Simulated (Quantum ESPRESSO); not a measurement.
Field gradients of CaClF from a PBE PAW density (pw.x of a modified build of Quantum ESPRESSO, JTH datasets) with the all-electron reconstruction of Petrilli and co-workers, 25 Ha, k-mesh 6×6×4 through Γ:

```xyz
6
Lattice="3.8377 0.0000 0.0000 0.0000 3.8377 0.0000 0.0000 0.0000 6.9795" Properties=species:S:1:pos:R:3 pbc="T T T"
Ca     0.0000     1.9189     5.6239
Ca     1.9189     0.0000     1.3556
Cl     1.9189     0.0000     4.5024
Cl     0.0000     1.9189     2.4771
F      1.9189     1.9189     0.0000
F      0.0000     0.0000     0.0000
```
The cell was made here from a computed Materials Project entry: strained by +2 % along the unique axis and by -1 % across it, atoms relaxed (PBE without dispersion, pw.x of Quantum ESPRESSO, symmetry kept). The parent is CaClF in P4/nmm; whether this form has been observed was not checked. Stability against distortions was not tested.

Vzz is the sum of three terms, each taken along its main axis: the smooth valence density, the ions (nucleus and frozen core) with the augmentation charges of all other spheres, and the all-electron minus smooth density in the atom's own sphere. The split hangs on the datasets.  Cores are frozen. Against all-electron runs on small test molecules, this scheme's |Vzz| missed by −3 to −9 % on Cl, −6 to +4 % (−29 % in KF) on F. Ca had no test against all-electron runs.

```csv
site,smooth valence density,ions and other spheres,own sphere,Vzz (a.u.)
"Ca (atoms 1, 2)",0.057,-0.058,(withheld),(withheld)
"Cl (atoms 3, 4)",-0.083,0.067,(withheld),(withheld)
"F (atoms 5, 6)",0.166,-0.148,(withheld),(withheld)
```

Fill in the missing entries.


- Ca (atoms 1, 2), own sphere: 0.071
- Ca (atoms 1, 2), Vzz (a.u.): 0.070
- Cl (atoms 3, 4), own sphere: -0.219
- Cl (atoms 3, 4), Vzz (a.u.): -0.235
- F (atoms 5, 6), own sphere: 0.096
- F (atoms 5, 6), Vzz (a.u.): 0.114
